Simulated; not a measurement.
The relaxed structure here is a generated cell of As: the first start was made by a random draw of sites in a space group, and the end was not matched to a known phase here, so it may be hypothetical. Known forms of As include space group No. 166.

The end point of a relaxation of As. Space group Pmma (No. 51). The numbers are results of PBE (plane waves to 420 eV, PAW, scalar-relativistic), not measurements.

```cif
data_As2
_chemical_formula_sum 'As2'
_space_group_name_H-M_alt 'P 1'
_space_group_IT_number 1
_cell_length_a 3.70424
_cell_length_b 2.84558
_cell_length_c 4.32700
_cell_angle_alpha 90.000
_cell_angle_beta 90.000
_cell_angle_gamma 90.000
loop_
_space_group_symop_operation_xyz
  'x, y, z'
loop_
_atom_site_label
_atom_site_type_symbol
_atom_site_fract_x
_atom_site_fract_y
_atom_site_fract_z
_atom_site_occupancy
As1 As 0.75000 0.00000 0.69321 1
As2 As 0.25000 0.00000 0.30679 1
```

| Item | Value |
|---|---|
| Volume per atom | 22.80 Å³ |
| Band gap | zero (metallic) |
| Density of states at the Fermi level | about 0.37 states/eV/atom (0.05 eV Fermi–Dirac broadening, 13×16×11 k-mesh) |
| Shortest distances | As–As 2.50 Å |
| k-mesh | 13×16×11 |

Band energies at high-symmetry points (eV from the Fermi level; labels of this space group; no spin-orbit coupling), from −5 eV up to 2.1 eV:

```csv
point,energies
Γ,-4.07 -3.37 1.35
X,-3.08 -3.08 -0.10 -0.10
S,-4.15 -4.15 -1.01 -1.01
Y,-1.95 -1.53 -1.52
Z,-2.70 -0.74 -0.37 1.19
U,–
R,-3.86 -3.86 -3.48 -3.48
T,-3.17 -0.92 1.69 1.87
```

No spin polarisation in the result.

The run could not lose the symmetry of its start, so the end can be a saddle point.
